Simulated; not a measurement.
Input:

AgI (zinc blende, F-43m), a = 6.5765 Å, b = 6.5765 Å, c = 6.5765 Å, α = 90.00°, β = 90.00°, γ = 90.00°; the cell used has 2 atoms.

This is the r²SCAN-relaxed structure.

Q: All from r²SCAN in a plane-wave PAW code, unless another level is named. Estimate the hole effective mass, band 1 of 3 at the edge.

A: 0.76 along [100], 2.9 along [110], 1.5 along [111] (mₑ).

Q: Give the band gap.

A: 1.82 eV (direct).

Q: Give the HSE06 gap on the r²SCAN cell.

A: 2.50 eV.

Q: Give the electron effective mass.

A: 0.20 mₑ (isotropic).

Symmetry was held in the r²SCAN relaxation; phonons on a q-mesh show no instability. No spin polarisation was allowed. Scalar-relativistic: spin–orbit coupling is off unless named, which matters more the heavier the elements.

Potentials: the later of the program's two PAW sets.
